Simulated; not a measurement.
**KLaCoSbF3, settings compared**

Launch command:

```bash
dft run input.yaml --threads 1 --pin off --max-ram 2560MiB --backend cpu --events-out ev --progress --plain --runs-dir out
```

input.yaml:

```yaml
crystal:
  lattice:
    - [4.234259, 0.008523, 0.073525]
    - [0.008523, 4.27894, 0.106647]
    - [0.130196, 0.188848, 7.421907]
  atoms:
    - { symbol: Sb, position: [0.341431, 0.376953, 0.247605] }
    - { symbol: La, position: [0.831258, 0.906586, 0.228465] }
    - { symbol: K, position: [0.705879, 0.342594, 0.87588] }
    - { symbol: F, position: [0.208481, 0.883409, 0.871597] }
    - { symbol: F, position: [0.699635, 0.878197, 0.634153] }
    - { symbol: F, position: [0.183723, 0.367566, 0.614979] }
    - { symbol: Co, position: [0.203944, 0.922869, 0.64523] }
kpoints:
  mp_grid: { grid: [4, 4, 3], shift: [0.5, 0.5, 0.5] }
magnetization:
  spin_polarized: false
scf:
  occupations: { method: fermi_dirac }
hamiltonian:
  pseudopotentials: { kind: paw }
  xc: r2scan
basis:
  ecutwfc: 500
output:
  forces: true
  stress: true
  eigenvalues: true
```

Origin of the cell: two films stacked, so it need not be a known compound.

The smearing width isn't typed, so it takes its default of 0.1 eV.

Output of this run (shortened):

```
Pseudopotentials: kind: paw
Pseudopotential: Sb, paw, valence charge 15, recommended cutoff 500 eV (meta_gga), Sb.paw
Pseudopotential: La, paw, valence charge 11, recommended cutoff 500 eV (meta_gga), La.paw
Pseudopotential: K, paw, valence charge 9, recommended cutoff 500 eV (meta_gga), K.paw
Pseudopotential: F, paw, valence charge 7, recommended cutoff 500 eV (meta_gga), F.paw
Pseudopotential: Co, paw, valence charge 17, recommended cutoff 500 eV (meta_gga), Co.paw
Functional definition: r2SCAN
  exchange = r2scan_x(k0 = k0, k1 = k1, a1 = a1)
  correlation = r2scan_c
Crystal: 7 atoms, lattice volume = 134.345 Å³
Basis set: ecut = 500 eV, 3405 PW (Γ), exchange–correlation on 128×128×240 points (64 copies of the dense FFT grid, shifted against one another)
[… 19 lines left out …]
Initial density: superposition of atomic densities (neutral atoms: chi_scale 0, normalization atom), corrected by the library's trained network
Functional: x = r2scan, c = r2scan; τ floored in thin density (d = 2e-4 eV/Å³)
SCF iter   1: F=—  HF=-21868.681562 eV  Δρ=1.48e-2  dr2=2.48e-1  dr2_τ=2.43e-1
SCF iter   2: F=—  HF=-21868.880802 eV  Δρ=1.23e-2  dr2=1.70e-1  dr2_τ=9.11e-3
SCF iter   3: F=—  HF=-21868.839418 eV  Δρ=3.76e-3  dr2=1.55e-2  dr2_τ=1.21e-3
SCF iter   4: F=—  HF=-21868.837838 eV  Δρ=2.05e-3  dr2=4.53e-3  dr2_τ=2.43e-4
SCF iter   5: F=—  HF=-21868.837381 eV  Δρ=1.06e-3  dr2=1.39e-3  dr2_τ=9.14e-5
SCF iter   6: F=—  HF=-21868.837272 eV  Δρ=4.43e-4  dr2=2.26e-4  dr2_τ=2.08e-5
SCF iter   7: F=—  HF=-21868.837255 eV  Δρ=1.08e-4  dr2=1.17e-5  dr2_τ=9.94e-7
SCF iter   8: F=—  HF=-21868.837249 eV  Δρ=3.74e-5  dr2=1.46e-6  dr2_τ=9.70e-8
SCF iter   9: F=—  HF=-21868.837249 eV  Δρ=1.32e-5  dr2=1.21e-7  dr2_τ=1.11e-8
SCF iter  10: F=-21868.837249 eV  HF=-21868.837249 eV  Δρ=4.51e-6  dr2=1.62e-8  dr2_τ=9.71e-10
SCF 1 converged in 10 iterations: F = -21868.837249 eV  dr2 = 1.62e-8
SCF converged after 10 iterations
Free energy (F): -21868.837249 eV
Harris-Foulkes:  -21868.837249 eV  (|F-HF|=7.18e-9)
Internal energy: -21868.708326 eV  (E = F + TS)
E sigma→0 (E₀):  -21868.772787 eV
Entropy (-TS):   -0.128924 eV (-18.418 meV/atom)
Fermi energy:    8.895855 eV
--- Per-component energies (eV) ---
  E_band       = -823.470610
  E_kinetic    = 1729.811105
  E_local      = -9189.700477  (includes V_loc(G=0)·N_el)
  E_nonlocal   = 1161.900130
  E_hartree    = 3877.382584
  E_xc         = -787.537779
  E_vxc        = -1025.180686  (∫ρ·V_xc dr)
  E_paw        = -12967.382349  (= ΣΔE_a)
  E_vpaw       = -1320.941302  (= ΣTr[D̂ρ^β])
  E_aug_tail   = 0.003185  (compensation charges beyond the density's cutoff)
  E_vtau       = 65.872816  (kinetic-family band-sum trace: ∫τ·v_τ [+ j·A + Jᵃ·Aᵃ] dr)
  E_ewald      = -5693.173708
  E_core_change = -0.011017  (= ΣΔE_core)
  E_smearing   = -0.128924  (= −TS)
  Σ components = -21868.837249   (vs F -21868.837249, Δ=0.00e0)
--- Forces (eV/Å), atoms counted from 1 ---
  atom   1  Sb    -0.902880     0.923299     0.676949
  atom   2  La     0.687036    -1.424386     1.003728
  atom   3  K      0.160317     0.340830    -2.100242
  atom   4  F     -0.446502    -0.320865     4.263901
  atom   5  F      0.256575     0.238762    -0.125775
  atom   6  F     -0.043008     0.634241     1.495705
  atom   7  Co     0.288383    -0.391681    -5.214038
  max |Σ_I F_I| component: 2.28e-4 eV/Å
--- Stress (GPa, compression-positive) ---
        2.693015      -1.208586       0.961056
       -1.208595       5.327639       0.015216
        0.961129       0.015318      11.500651
  P = ⅓ Tr σ = 6.5071 GPa (65.071 kbar)
```

The same input was run again with these changes:

1. `accuracy` default → medium
2. `scf.occupations.method` fermi_dirac → gaussian; `scf.occupations.width` default → 0.3; `scf.lower_state_search` default → standard; `magnetization` { spin_polarized: false } → { spin_polarized: true } (starts: small); typed moments: Sb1 0.2, La2 0.2, K3 0.2, F4 0.2, F5 0.2, F6 0.2, Co7 0.2
3. `scf.n_extra_bands` default → 32; `scf.occupations.method` fermi_dirac → gaussian; `scf.occupations.width` default → 0.025; `scf.convergence.dr2_threshold` default → 1.0e-06
4. `scf.occupations.method` fermi_dirac → cold; `scf.occupations.width` default → 0.01; `scf.mixing.preconditioner` default → local_kerker; `accuracy` default → low

```json
{"run": "base", "end": "converged", "SCF iterations": "10", "P (GPa)": "6.51", "max force component (eV/Å)": "5.214", "moment (μB)": "–", "ΔE(σ→0) (meV/atom)": "0"}
{"run": "1", "end": "converged", "SCF iterations": "10", "P (GPa)": "6.51", "max force component (eV/Å)": "5.214", "moment (μB)": "–", "ΔE(σ→0) (meV/atom)": "0.00"}
{"run": "2", "end": "cut by time", "SCF iterations": "21", "P (GPa)": "–", "max force component (eV/Å)": "–", "moment (μB)": "–", "ΔE(σ→0) (meV/atom)": "–"}
{"run": "3", "end": "converged", "SCF iterations": "10", "P (GPa)": "6.44", "max force component (eV/Å)": "5.166", "moment (μB)": "–", "ΔE(σ→0) (meV/atom)": "2.68"}
{"run": "4", "end": "converged", "SCF iterations": "12", "P (GPa)": "6.44", "max force component (eV/Å)": "5.174", "moment (μB)": "–", "ΔE(σ→0) (meV/atom)": "2.76"}
```

Energies are compared only where functional, datasets, charge and starting cell are the same.

Caveats of the base run: no spin polarisation, so a magnetic state may lie lower; no spin-orbit coupling, though heavy elements are present; the given cell is far from equilibrium, with atoms too close or a volume far off; the k mesh is coarse if the cell is a metal.

Run 3: the SCF threshold is loose for forces.

The base run ran for 95 s of wall time on 1 CPU thread(s) of a shared host, from the program's own first density.
